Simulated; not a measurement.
W2Cl2N as a free-standing sheet: computed properties

W2Cl2N:
```xyz
5
Lattice="3.1092 0.0000 0.0000 -1.5546 2.6926 0.0000 0.0000 0.0000 38.0000" Properties=species:S:1:pos:R:3 pbc="T T F"
Cl     0.0000     0.0000    15.9826
W      1.5546     0.8975    17.8672
N      0.0000     0.0000    19.0000
W      0.0000     1.7951    20.1328
Cl     0.0000     0.0000    22.0174
```
Free-standing layer in the xy plane with vacuum along z and no interaction between images.

Method: r²SCAN+D4 in a plane-wave PAW code. Lattice and atoms are relaxed at this level; other levels are named.

Structure:

```yaml
In-plane lattice: a = 3.109 Å
distance_between_the_outermost_nuclei: 6.03 Å
```

Electronic structure:

```yaml
electronic_character: metallic
work_function: 4.23 eV
Gap with spin–orbit coupling: none
```

Charges:

```yaml
bader_charges: Cl -0.59, W +1.38, N -1.59 e
```

Space group P-3m1 (M2XT2 MXene (hcp sites)-type). The layer was typed in or built on a layer type; whether it exists free-standing was not checked. The cell was relaxed with r²SCAN+D4 under the symmetry of its start; its stability against distortions is not shown here. The workflow began spin-polarised and lost its moments. Spin–orbit coupling is left out wherever it is not named.

Potentials: the later of the program's two PAW sets.
